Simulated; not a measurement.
## Relaxation of BaPtSb-type AcNiSi, step by step

Level of theory: DFT, PBEsol, scalar-relativistic, collinear spin; plane waves to 600 eV with PAW datasets, Γ-centred 6×6×4 mesh, 0.05 eV Gaussian smearing; PAW files: the program's generated set soft_2.

The cell came from substitution into a structure type; whether the compound takes it is for experiment to say.

```yaml
crystal:
  lattice:
    - [4.4608435819, 0.0, 0.0]
    - [-2.2304217909, 3.8632038642, 0.0]
    - [0.0, 0.0, 4.8041367263]
  atoms:
    - { symbol: Ac, position: [0.0, 0.0, 0.0] }
    - { symbol: Ni, position: [0.6666666667, 0.3333333333, 0.5], spin: 0.05 }
    - { symbol: Si, position: [0.3333333333, 0.6666666667, 0.5] }
basis:
  ecutwfc: 600
  ecutrho_ratio: 5
kpoints:
  mp_grid: { grid: [6, 6, 4] }
hamiltonian:
  xc: pbesol
scf:
  occupations: { method: gaussian, width: 0.05 }
  lower_state_search: "off"
output:
  forces: true
  stress: true
  eigenvalues: true
  populations: true
magnetization:
  spin_polarized: true
relax:
  f_tol: 0.04
  max_steps: 40
  cell: { stress_tol: 0.4, fix: [volume] }
checkpoint:
  read: start.run
```

Launched as:
```sh
dft run input.yaml --threads 4 --pin off --max-ram 4096MiB --backend cpu --events-out ev --progress --plain --runs-dir out
```

Positions (Å) and forces (eV/Å) at the first step:

```xyz
3
Lattice="4.461 0.000 0.000 -2.230 3.863 0.000 0.000 0.000 4.804" Properties=species:S:1:pos:R:3:forces:R:3 pbc="T T T"
Ac    0.000    0.000    0.000    0.000    0.000    0.000
Ni    2.230    1.288    2.402    0.000    0.000    0.000
Si    0.000    2.575    2.402    0.000    0.000    0.000
```

Q: Where does the relaxation end?

A: After 3 further evaluations the energy is 5.7 meV/atom lower and the largest force component 0.000 eV/Å; space group P-6m2. The volume was held, and the pressure there is -13.7 GPa, so this isn't the equilibrium cell.
```xyz
3
Lattice="4.392 0.000 0.000 -2.196 3.804 0.000 0.000 0.000 4.955" Properties=species:S:1:pos:R:3 pbc="T T T"
Ac    0.000    0.000    0.000
Ni    2.196    1.268    2.478
Si    0.000    2.536    2.478
```

The course:

| step | E − E(end) (meV/atom) | largest force component (eV/Å) | P (GPa) | a (Å) | b (Å) | c (Å) | accepted |
| --- | --- | --- | --- | --- | --- | --- | --- |
| 1 | 5.73 | 0.000 | -13.74 | 4.461 | 4.461 | 4.804 | yes |
| 2 | 0.44 | 0.000 | -13.72 | 4.418 | 4.418 | 4.897 | yes |
| 3 | 0.00 | 0.000 | -13.67 | 4.392 | 4.392 | 4.955 | yes |
| 4 | 0.00 | 0.000 | -13.67 | 4.392 | 4.392 | 4.955 | yes |

Late in the path the plane-wave basis is renewed for the changed cell, which shifts energy and pressure at the same geometry (Pulay error), so rows before the renewal hold an offset.

The run read the state of its open shells from an earlier run, which isn't shown.

Step 2 in full:

```xyz
3
Lattice="4.418 0.000 0.000 -2.209 3.827 0.000 0.000 0.000 4.897" Properties=species:S:1:pos:R:3:forces:R:3 pbc="T T T"
Ac    0.000    0.000    0.000    0.000    0.000    0.000
Ni    2.209    1.276    2.448    0.000    0.000    0.000
Si    0.000    2.551    2.448    0.000    0.000    0.000
```

Cost: 34 s on 4 threads of Arm Neoverse N1, with other jobs on the host, peak memory 0.69 GiB.

These numbers lack spin–orbit coupling. The starting moments died out; a magnetic state reached from other starts isn't excluded. The k-mesh is coarse, so small energy differences aren't converged.
